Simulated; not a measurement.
Input and command of a calculation (plane waves; scalar-relativistic PAW potentials unless the input names others):

```yaml
crystal:
  lattice:
    - [3.8983252959, 0.0, 0.0]
    - [0.0, 3.8983252959, 0.0]
    - [0.0, 0.0, 6.8490498271]
  atoms:
    - { symbol: Ga, position: [0.5, 0.5, 0.0], spin: 2.0 }
    - { symbol: P, position: [0.0, 0.0, 0.5] }
    - { symbol: Pt, position: [0.0, 0.5, 0.2902725916] }
    - { symbol: Pt, position: [0.0, 0.5, 0.7097274084] }
    - { symbol: Pt, position: [0.5, 0.0, 0.2902725916] }
    - { symbol: Pt, position: [0.5, 0.0, 0.7097274084] }
    - { symbol: Pt, position: [0.0, 0.0, 0.0] }
basis:
  ecutwfc: 420
kpoints:
  mp_grid: { grid: [10, 10, 6] }
hamiltonian:
  xc: pbesol
scf:
  occupations: { method: gaussian, width: 0.1 }
  max_iter: 75
output:
  forces: true
  eigenvalues: true
  stress: true
```

```bash
dft run input.yaml --threads 1 --pin off --max-ram 2560MiB --backend cpu --events-out ev --progress --plain --runs-dir out
```

Problem. Will this input run?

Solution. The program refuses it, because of a moment without spin polarisation (crystal.atoms[0].spin: not typed → 2.0). Without that key it is accepted.

Abridged log:
```
Error: inconsistent input (magnetization.spin_polarized): false but per-atom `spin:`, `per_species`, `initial_magnetization`, `magnetic_field`, or `spin_locking` is set
```